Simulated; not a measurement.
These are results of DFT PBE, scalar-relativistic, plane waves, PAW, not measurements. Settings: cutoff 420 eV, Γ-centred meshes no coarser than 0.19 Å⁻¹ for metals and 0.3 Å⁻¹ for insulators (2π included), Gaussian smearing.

All energies are static (0 K, no zero-point motion). The comparison covers the computed candidates alone. The k mesh leaves about 4 meV/atom of noise in metals. Spin–orbit coupling is left out. No run is spin-polarised.

**Question.** Which is lower for TiTe, the caesium chloride or the zinc blende structure, and by how much?

**Answer.** The caesium chloride structure, by 386 meV/atom. It takes 20.1 Å³/atom against 30.5.

Time and hardware: 5 of the runs behind this (PBE cell relaxation) needed 29 s to 3 min of wall time each (median 75 s), on one thread of various Arm Neoverse and Intel Xeon processors. Shared hosts; development build.
